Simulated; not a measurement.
A run. Input:

Input:
```yaml
crystal:
  lattice:
    - [-2.9936600991, 4.8728800823, 2.9238678524]
    - [2.9936600991, -4.8728800823, 2.9238678524]
    - [2.9936600991, 4.8728800823, -2.9238678524]
  atoms:
    - { symbol: Se, position: [0.8770843238, 0.7866256225, 0.6637099464] }
    - { symbol: Se, position: [0.3770843238, 0.7133743775, 0.0904587013] }
    - { symbol: Se, position: [0.6229156762, 0.2866256225, 0.9095412987] }
    - { symbol: Se, position: [0.1229156762, 0.2133743775, 0.3362900536] }
    - { symbol: Si, position: [0.75, 0.75, 0.0] }
    - { symbol: Si, position: [0.25, 0.25, 0.0] }
kpoints:
  mp_grid: { grid: [7, 7, 7] }
hamiltonian:
  xc: r2scan
  dispersion: d4
  pseudopotentials: { kind: paw }
scf:
  occupations: { method: fixed }
elastic: { mode: relaxed_ion, stencil: two_point, amplitude: 0.005, f_tol: 0.0005 }
```

Output (shortened):

```
Pseudopotential: Se, paw, valence charge 16
Pseudopotential: Si, paw, valence charge 4
Functional definition: r2SCAN
Crystal: 6 atoms, lattice volume = 170.611 Å³
Basis set: ecut = 500 eV, 4353 PW (Γ), exchange–correlation on 192×192×192 points (64 copies of the dense FFT grid, shifted against one another)
Bands: 44, of which v1, the nominal top of the filled ones, is band 36 counted from 1 (35 counted from 0)
Symmetry: 8 space group operations
Space group: Ibam (ITA 72), of the structure as read, at distance tolerance 5.5e-5 Å
k-points: 64 of 343
SCF 1 converged in 11 iterations: F = -23194.368256 eV  dr2 = 1.23e-14
Crystal: 6 atoms, lattice volume = 170.611 Å³
SCF 2 converged in 2 iterations: F = -23194.368256 eV  dr2 = 5.20e-15
Crystal: 6 atoms, lattice volume = 169.758 Å³
Basis set: ecut = 500 eV, 4305 PW (Γ), exchange–correlation on 192×192×192 points (64 copies of the dense FFT grid, shifted against one another)
SCF 3 converged in 11 iterations: F = -23194.367301 eV  dr2 = 1.36e-14
relax step   1: F+E_penalty+E_count = -23194.36730091 eV  Δ(F+E_penalty+E_count) = +0.000e0 eV  max|allowed force component| = 6.252e-2 eV/Å  Δτ_max = 0.0000 Å  (11 SCF iters, accepted)
Crystal: 6 atoms, lattice volume = 169.758 Å³
SCF 4 converged in 10 iterations: F = -23194.368062 eV  dr2 = 4.49e-15
relax step   2: F+E_penalty+E_count = -23194.36806187 eV  Δ(F+E_penalty+E_count) = -7.610e-4 eV  max|allowed force component| = 2.357e-3 eV/Å  Δτ_max = 0.0052 Å  (10 SCF iters, accepted)
Crystal: 6 atoms, lattice volume = 169.758 Å³
SCF 5 converged in 8 iterations: F = -23194.368065 eV  dr2 = 4.73e-14
relax step   3: F+E_penalty+E_count = -23194.36806538 eV  Δ(F+E_penalty+E_count) = -3.504e-6 eV  max|allowed force component| = 1.945e-4 eV/Å  Δτ_max = 0.0008 Å  (8 SCF iters, accepted)
Crystal: 6 atoms, lattice volume = 169.758 Å³
SCF 6 converged in 2 iterations: F = -23194.368065 eV  dr2 = 1.45e-14
Crystal: 6 atoms, lattice volume = 171.464 Å³
Basis set: ecut = 500 eV, 4377 PW (Γ), exchange–correlation on 192×192×192 points (64 copies of the dense FFT grid, shifted against one another)
SCF 7 converged in 11 iterations: F = -23194.367312 eV  dr2 = 1.53e-14
relax step   1: F+E_penalty+E_count = -23194.36731160 eV  Δ(F+E_penalty+E_count) = +0.000e0 eV  max|allowed force component| = 6.273e-2 eV/Å  Δτ_max = 0.0000 Å  (11 SCF iters, accepted)
Crystal: 6 atoms, lattice volume = 171.464 Å³
SCF 8 converged in 10 iterations: F = -23194.368089 eV  dr2 = 5.31e-15
relax step   2: F+E_penalty+E_count = -23194.36808899 eV  Δ(F+E_penalty+E_count) = -7.774e-4 eV  max|allowed force component| = 7.744e-4 eV/Å  Δτ_max = 0.0061 Å  (10 SCF iters, accepted)
Crystal: 6 atoms, lattice volume = 171.464 Å³
SCF 9 converged in 7 iterations: F = -23194.368089 eV  dr2 = 2.52e-14
relax step   3: F+E_penalty+E_count = -23194.36808913 eV  Δ(F+E_penalty+E_count) = -1.347e-7 eV  max|allowed force component| = 5.884e-6 eV/Å  Δτ_max = 0.0001 Å  (7 SCF iters, accepted)
Crystal: 6 atoms, lattice volume = 171.464 Å³
SCF 10 converged in 2 iterations: F = -23194.368089 eV  dr2 = 1.21e-14
Crystal: 6 atoms, lattice volume = 169.758 Å³
Basis set: ecut = 500 eV, 4329 PW (Γ), exchange–correlation on 192×192×192 points (64 copies of the dense FFT grid, shifted against one another)
SCF 11 converged in 11 iterations: F = -23194.367546 eV  dr2 = 1.10e-14
relax step   1: F+E_penalty+E_count = -23194.36754617 eV  Δ(F+E_penalty+E_count) = +0.000e0 eV  max|allowed force component| = 4.851e-2 eV/Å  Δτ_max = 0.0000 Å  (11 SCF iters, accepted)
[...]
relax step   1: F+E_penalty+E_count = -23194.36743059 eV  Δ(F+E_penalty+E_count) = +0.000e0 eV  max|allowed force component| = 6.977e-2 eV/Å  Δτ_max = 0.0000 Å  (12 SCF iters, accepted)
Crystal: 6 atoms, lattice volume = 170.610 Å³
SCF 48 converged in 10 iterations: F = -23194.367784 eV  dr2 = 8.87e-14
relax step   2: F+E_penalty+E_count = -23194.36778380 eV  Δ(F+E_penalty+E_count) = -3.532e-4 eV  max|allowed force component| = 5.153e-2 eV/Å  Δτ_max = 0.0072 Å  (10 SCF iters, accepted)
Crystal: 6 atoms, lattice volume = 170.610 Å³
SCF 49 converged in 10 iterations: F = -23194.368099 eV  dr2 = 4.03e-14
relax step   3: F+E_penalty+E_count = -23194.36809941 eV  Δ(F+E_penalty+E_count) = -3.156e-4 eV  max|allowed force component| = 1.929e-2 eV/Å  Δτ_max = 0.0031 Å  (10 SCF iters, accepted)
Crystal: 6 atoms, lattice volume = 170.610 Å³
SCF 50 converged in 11 iterations: F = -23194.368122 eV  dr2 = 7.59e-15
relax step   4: F+E_penalty+E_count = -23194.36812236 eV  Δ(F+E_penalty+E_count) = -2.295e-5 eV  max|allowed force component| = 9.311e-3 eV/Å  Δτ_max = 0.0059 Å  (11 SCF iters, accepted)
Crystal: 6 atoms, lattice volume = 170.610 Å³
SCF 51 converged in 10 iterations: F = -23194.368133 eV  dr2 = 7.70e-15
relax step   5: F+E_penalty+E_count = -23194.36813291 eV  Δ(F+E_penalty+E_count) = -1.055e-5 eV  max|allowed force component| = 1.692e-3 eV/Å  Δτ_max = 0.0022 Å  (10 SCF iters, accepted)
Crystal: 6 atoms, lattice volume = 170.610 Å³
SCF 52 converged in 7 iterations: F = -23194.368133 eV  dr2 = 3.69e-14
relax step   6: F+E_penalty+E_count = -23194.36813305 eV  Δ(F+E_penalty+E_count) = -1.361e-7 eV  max|allowed force component| = 3.923e-5 eV/Å  Δτ_max = 0.0001 Å  (7 SCF iters, accepted)
Crystal: 6 atoms, lattice volume = 170.610 Å³
SCF 53 converged in 2 iterations: F = -23194.368133 eV  dr2 = 1.76e-14
Crystal: 6 atoms, lattice volume = 170.610 Å³
SCF 54 converged in 12 iterations: F = -23194.367431 eV  dr2 = 1.83e-14
relax step   1: F+E_penalty+E_count = -23194.36743059 eV  Δ(F+E_penalty+E_count) = +0.000e0 eV  max|allowed force component| = 6.977e-2 eV/Å  Δτ_max = 0.0000 Å  (12 SCF iters, accepted)
Crystal: 6 atoms, lattice volume = 170.610 Å³
SCF 55 converged in 10 iterations: F = -23194.368133 eV  dr2 = 2.73e-14
relax step   2: F+E_penalty+E_count = -23194.36813280 eV  Δ(F+E_penalty+E_count) = -7.022e-4 eV  max|allowed force component| = 1.239e-3 eV/Å  Δτ_max = 0.0060 Å  (10 SCF iters, accepted)
Crystal: 6 atoms, lattice volume = 170.610 Å³
SCF 56 converged in 8 iterations: F = -23194.368133 eV  dr2 = 7.87e-15
relax step   3: F+E_penalty+E_count = -23194.36813303 eV  Δ(F+E_penalty+E_count) = -2.390e-7 eV  max|allowed force component| = 2.426e-4 eV/Å  Δτ_max = 0.0002 Å  (8 SCF iters, accepted)
Crystal: 6 atoms, lattice volume = 170.610 Å³
SCF 57 converged in 2 iterations: F = -23194.368133 eV  dr2 = 3.41e-15
SCF converged after 2 iterations
Free energy (F): -23194.368256 eV
Harris-Foulkes:  -23194.368256 eV  (|F-HF|=1.09e-11)
Internal energy: -23194.368256 eV  (E = F + TS)
E sigma→0 (E₀):  -23194.368256 eV
Fermi energy:    4.293700 eV
--- Per-component energies (eV) ---
  E_band       = -1782.364942
  E_kinetic    = 558.848380
  E_local      = -11365.930268  (includes V_loc(G=0)·N_el)
  E_nonlocal   = -2334.170866
  E_hartree    = 5517.281310
  E_xc         = -497.047130
  E_vxc        = -525.175012  (∫ρ·V_xc dr)
  E_paw        = -8738.189380  (= ΣΔE_a)
  E_vpaw       = 823.620326  (= ΣTr[D̂ρ^β])
  E_aug_tail   = -0.000799  (compensation charges beyond the density's cutoff)
  E_vtau       = 25.880678  (kinetic-family band-sum trace: ∫τ·v_τ [+ j·A + Jᵃ·Aᵃ] dr)
  E_ewald      = -6327.297491
  E_disp       = -0.650065  (pairwise vdW)
  E_core_change = -7.211947  (= ΣΔE_core)
  E_smearing   =  0.000000  (= −TS)
  E_closure    =  0.000000  (closes the sum)
  Σ components = -23194.368256   (vs F -23194.368256, Δ=0.00e0)
--- Forces (eV/Å), atoms counted from 1 ---
  atom   1  Se     0.00026673    -0.00016289     0.00000000
  atom   2  Se    -0.00026673    -0.00016289     0.00000000
  atom   3  Se     0.00026673     0.00016289     0.00000000
  atom   4  Se    -0.00026673     0.00016289     0.00000000
  atom   5  Si     0.00000000     0.00000000     0.00000000
  atom   6  Si     0.00000000     0.00000000     0.00000000
  max |Σ_I F_I| component: 1.19e-18 eV/Å
--- Stress (GPa, compression-positive) ---
        0.000367       0.000000       0.000000
        0.000000       0.002297       0.000000
        0.000000       0.000000       0.001832
  P = ⅓ Tr σ = 0.0015 GPa (0.015 kbar)
--- Band table (eV; the first three rows and the last of 64) ---
  k-point 0: bands = ["-43.4853", "-43.4846", "-43.4845", "-43.4843", "-43.4742", "-43.4741", "-43.4731", "-43.4730", "-43.3537", "-43.3536", "-43.3535", "-43.3531", "-43.3221", "-43.3220", "-43.3218", "-43.3217", "-43.2976", "-43.2976", "-43.2970", …
  k-point 1: bands = ["-43.4853", "-43.4845", "-43.4845", "-43.4843", "-43.4742", "-43.4741", "-43.4731", "-43.4730", "-43.3537", "-43.3536", "-43.3535", "-43.3531", "-43.3221", "-43.3221", "-43.3218", "-43.3217", "-43.2976", "-43.2976", "-43.2970", …
  k-point 2: bands = ["-43.4854", "-43.4845", "-43.4844", "-43.4843", "-43.4742", "-43.4741", "-43.4731", "-43.4730", "-43.3538", "-43.3536", "-43.3534", "-43.3531", "-43.3221", "-43.3221", "-43.3219", "-43.3217", "-43.2976", "-43.2975", "-43.2970", …
  k-point 63: bands = ["-43.4855", "-43.4845", "-43.4844", "-43.4843", "-43.4742", "-43.4742", "-43.4730", "-43.4730", "-43.3538", "-43.3535", "-43.3534", "-43.3532", "-43.3222", "-43.3221", "-43.3219", "-43.3216", "-43.2978", "-43.2974", "-43.2970", …
--- Elastic constants: 6 strain directions × 2 members + reference (group order 8) ---
  dense FFT box of the reference and of every strained cell: 48×48×48
  strains applied: 11, 22, 33, 23, 13, 12; error gains …
  pairwise dispersion correction: d4 (s6 = 1.0, s8 = 0.6018749, s9 = 1.0, a1 = 0.51559235, a2_bohr = 5.77342911), with the weights of each atom's references …
  C = ∂σ_k/∂η_j (tension-positive GPa; Voigt order 11 22 33 23 13 12):
        13.485      9.913     -1.451      0.000      0.000      0.000
         9.920     12.045      4.920      0.000      0.000      0.000
        -1.451      4.917     99.151      0.000      0.000      0.000
         0.000      0.000      0.000      5.338      0.000      0.000
         0.000      0.000      0.000      0.000      0.426      0.000
         0.000      0.000      0.000      0.000      0.000      9.340
  reference stress σ⁰ (GPa):      0.000     -0.002     -0.002      0.000      0.000      0.000
  moduli (Voigt/Reuss/Hill, GPa): K = 16.83/10.48/13.65   G = 10.44/1.45/5.94   E = 15.57   ν = 0.310
  mechanically stable: yes (min eigenvalue of sym C = 0.43 GPa)
  strain η (Voigt 11):  stress-route row diagonal C_11 = 13.49 GPa, energy-path curvature d²(F+E_count+ΔE)/dδ²/Ω₀ = 13.48 GPa
         δ    σ_11 (GPa)             F (eV)   n_scf  n_hpsi   n_pw
    -5.000e-3      -0.0711      -23194.3680654       2   18954   4341   relax 3 steps, max|allowed force component| 1.94e-4 eV/Å
     5.000e-3       0.0637      -23194.3680891       2   18947   4380   relax 3 steps, max|allowed force component| 5.88e-6 eV/Å
  strain η (Voigt 22):  stress-route row diagonal C_22 = 12.04 GPa, energy-path curvature d²(F+E_count+ΔE)/dδ²/Ω₀ = 12.04 GPa
         δ    σ_22 (GPa)             F (eV)   n_scf  n_hpsi   n_pw
    -5.000e-3      -0.0640      -23194.3680832       2   18936   4341   relax 3 steps, max|allowed force component| 8.16e-5 eV/Å
     5.000e-3       0.0564      -23194.3681112       2   20187   4381   relax 3 steps, max|allowed force component| 9.82e-6 eV/Å
  strain η (Voigt 33):  stress-route row diagonal C_33 = 99.15 GPa, energy-path curvature d²(F+E_count+ΔE)/dδ²/Ω₀ = 99.14 GPa
         δ    σ_33 (GPa)             F (eV)   n_scf  n_hpsi   n_pw
    -5.000e-3      -0.4982      -23194.3669269       2   18936   4341   relax 3 steps, max|allowed force component| 4.76e-5 eV/Å
     5.000e-3       0.4933      -23194.3669479       2   18941   4377   relax 3 steps, max|allowed force component| 1.83e-5 eV/Å
  strain η (Voigt 23):  stress-route row diagonal C_44 = 5.34 GPa, energy-path curvature d²(F+E_count+ΔE)/dδ²/Ω₀ = 5.33 GPa
         δ    σ_23 (GPa)             F (eV)   n_scf  n_hpsi   n_pw
    -5.000e-3      -0.0267      -23194.3681860       2   31589   4358   relax 4 steps, max|allowed force component| 2.22e-4 eV/Å
     5.000e-3       0.0267      -23194.3681860       2   29601   4358   relax 4 steps, max|allowed force component| 7.03e-6 eV/Å
  strain η (Voigt 13):  stress-route row diagonal C_55 = 0.43 GPa, energy-path curvature d²(F+E_count+ΔE)/dδ²/Ω₀ = 0.42 GPa
         δ    σ_13 (GPa)             F (eV)   n_scf  n_hpsi   n_pw
    -5.000e-3      -0.0021      -23194.3682510       2   29590   4355   relax 4 steps, max|allowed force component| 4.00e-4 eV/Å
     5.000e-3       0.0021      -23194.3682511       2   29591   4355   relax 4 steps, max|allowed force component| 8.86e-5 eV/Å
  strain η (Voigt 12):  stress-route row diagonal C_66 = 9.34 GPa, energy-path curvature d²(F+E_count+ΔE)/dδ²/Ω₀ = 9.34 GPa
         δ    σ_12 (GPa)             F (eV)   n_scf  n_hpsi   n_pw
    -5.000e-3      -0.0467      -23194.3681330       2   29602   4355   relax 6 steps, max|allowed force component| 3.92e-5 eV/Å
     5.000e-3       0.0467      -23194.3681330       2   29601   4355   relax 3 steps, max|allowed force component| 2.43e-4 eV/Å
```

Cost: very roughly 50 core-minutes on shared cores.

Symmetry was held in the r²SCAN+D4 relaxation; of distortions, only those at the zone centre were tested. Scalar-relativistic: spin–orbit coupling is off unless named, which matters more the heavier the elements.

Potentials: the later of the program's two PAW sets.

The program is a plane-wave DFT code.
